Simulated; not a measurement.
**Polymorphs of HfOF2**

Theory: DFT PBE, scalar-relativistic, plane waves, PAW. Settings: cutoff 420 eV, Γ-centred meshes spaced at most about 0.3 Å⁻¹, and about 0.25 Å⁻¹ or finer for metals (2π included), Gaussian smearing. No spin polarisation.

The zero of energy is the elements' standard structures at the same level (F₂, O₂ as molecules); no fitted shifts are applied.

These are static total energies at zero pressure. The comparison covers the computed candidates alone. For metals, differences of a few meV/atom aren't resolved. Weakly bound directions are ill-defined at this level, which has no dispersion term (P-6m2), and this can change margins and order among such cells. Spin–orbit coupling, which can matter for Hf, is left out. Kohn–Sham gaps at this level usually fall short of measured ones. The zero gap of P4/mmm at 10.9 Å³/atom, P4/mmm at 12.5 Å³/atom may come from the functional, which often closes small gaps.

Invented guesses were relaxed alike, and ends that match in structure were merged. ΔE counts from the first row. Coordination counts F or O atoms around Hf (for each partner element, those within 1.25 times its shortest distance or 1.15 times the sum of covalent radii, where it is the nearest in units of that sum or under 1.3; a plus sign parts groups by distance over the sum of covalent radii). The ends were matched against large subsets of the Crystallography Open Database and the Materials Project, so a missing match doesn't prove that a structure is unreported.

```csv
#,reached from,type and space group,atoms,Å³/atom,coordination,ΔE (meV/atom),gap on mesh (eV),in databases,checks
1,TiOF2 type (P4/mmm),P4/mmm (No. 123),4,17.4,Hf 6,0,3.75,no match,imaginary modes on a 2×2×2 q mesh (to 72i cm⁻¹)
2,"TiVAs2 type (P-3m1), changed on relaxing",P6/mmm (No. 191),4,13.2,Hf 2+6,109,4.23,no match,-
3,Mg2AgPd type (P4/mmm),P4/mmm (No. 123),4,10.9,Hf 2+8,1517,0.00,no match,-
4,TaInS2 type (P-6m2),P-6m2 (No. 187),4,16.4,Hf 6,2433,0.00,no match,-
5,CaCeN2 type (P4/mmm),P4/mmm (No. 123),4,12.5,Hf 2+4,2434,0.00,no match,-
6,CaCuO2 type (P4/mmm),P4/mmm (No. 123),4,12.0,Hf 8,2828,0.00,no match,-
```

The lowest: Space group P4/mmm (No. 123), tetragonal, a = 4.192 Å, c = 3.968 Å. Hf has 2 O at 1.98 Å and 4 F at 2.10 Å; O has 2 Hf at 1.98 Å; around F lie 2 Hf at 2.10 Å. Its energy over the elements is −3.531 eV/atom. A negative formation energy is needed for stability but isn't enough: competing phases decide. An observed structure of this formula, if there is one, may be missing.

```
Hf O F
1.0
     4.19223    0.00000    0.00000
     0.00000    4.19223    0.00000
     0.00000    0.00000    3.96822
Hf O F
1 1 2
Direct
  0.00000 0.00000 0.00000
  0.00000 0.00000 0.50000
  0.50000 0.00000 0.00000
  0.00000 0.50000 0.00000
```

The second: Space group P6/mmm (No. 191), hexagonal, a = 3.928 Å, c = 3.956 Å. Around Hf lie 2 O at 1.98 Å and 6 F at 2.27 Å; O is surrounded by 2 Hf at 1.98 Å; around F lie 3 F at 2.27 Å and 3 Hf at 2.27 Å. Counting F or O atoms around Hf, the first has Hf 6 and the second has Hf 2+6. Cells relaxed within their symmetry can be saddle points. Some structure types and database cells were kept out of the candidates from the start, so a known form may be missing.
